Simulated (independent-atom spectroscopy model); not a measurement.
Peak areas are calculated for a homogeneous solid (computed cross sections, dipole angular factors, TPP-2M paths, tabulated binding energies of the elements, no chemical shifts). The TPP-2M gap parameter is set to 0, which shortens the paths if the solid is an insulator. At this photon energy non-dipole terms are ignored and TPP-2M is extrapolated. Listed are full shells bound by more than 14 eV, with kinetic energy above 150 eV and area above 1 % of the strongest (a doublet is listed only if both partners pass the cuts on binding and kinetic energy, and then whole if its stronger partner passes 1 %); Auger lines and the 2s levels of N, O and F are left out, and shallow levels are bands in real solids. Conditions: photon energy 5414.7 eV, 60° between source and analyser; density 5.482 g/cm³.

Question: Which composition gives this spectrum?

```
binding energy (eV)  relative intensity
               23.1                 2.5
               24.4                 1.4
               43.8                 2.7
              117.8                 1.4
              120.8                11.1
              124.9                 6.0
              155.8                 3.5
              157.7                 2.5
              180.1                13.9
              298.8                19.3
              310.6                10.6
              392.0                16.7
             1217.0                72.7
             1248.1                39.1
             1414.6                72.2
             1559.0                18.7
             2080.0               100.0
             2156.0                53.9
             2373.0                62.2
```

In this model the signal per atom, relative to the largest, is 1.00 for the peak at 2080.0, 0.373 for the peak at 1559.0, 0.485 for the peak at 1217.0.

A. YAl₂Ge₂
B. Y₂AlGe₃
C. YAlGe
D. Y₄AlGe₈

Answer: B. Assignments: 23.1 Y 4p3/2, 24.4 Y 4p1/2, 43.8 Y 4s, 117.8 Al 2s, 120.8 Ge 3p3/2, 124.9 Ge 3p1/2, 155.8 Y 3d5/2, 157.7 Y 3d3/2, 180.1 Ge 3s, 298.8 Y 3p3/2, 310.6 Y 3p1/2, 392.0 Y 3s, 1217.0 Ge 2p3/2, 1248.1 Ge 2p1/2, 1414.6 Ge 2s, 1559.0 Al 1s, 2080.0 Y 2p3/2, 2156.0 Y 2p1/2, 2373.0 Y 2s. Intensity over signal per atom gives Y 100.0/1.00 ≈ 100, Al 18.7/0.373 ≈ 50, Ge 72.7/0.485 ≈ 150, in the ratio 2 : 1 : 3.
